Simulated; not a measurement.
Problem. ZrGe₂ in space group Cmcm (No. 63; Zr on 4c, Ge on 4c, Ge on 4c) is relaxed with DFT-LDA with PAW potentials. What lattice parameters of the conventional cell result?

Solution. a = 3.762 Å, b = 14.832 Å, c = 3.731 Å.

Problem. Give the free coordinates with the occupied sites.

Solution. In one choice of origin and axes:

```
atom  site  symmetry       x       y       z
----  ----  --------  ------  ------  ------
Zr      4c       m2m  0.0000  0.1048  0.7500
Ge      4c       m2m  0.0000  0.5591  0.2500
Ge      4c       m2m  0.0000  0.2502  0.2500
```

Problem. Is it a metal or does it have a gap at this level?

Solution. No gap at this level.

The workflow started from a Materials Project entry (that database holds measured and hypothetical structures alike); the Crystallography Open Database files this formula in space group No. 63, but the cells were not matched. Its standing as an ambient phase is unchecked. The LDA relaxation kept the symmetry of its start; whether a distortion lowers the energy is not shown. The run is not spin-polarised. Scalar-relativistic: spin–orbit coupling is off unless named, which matters more the heavier the elements.

Potentials: the later of the program's two PAW sets.
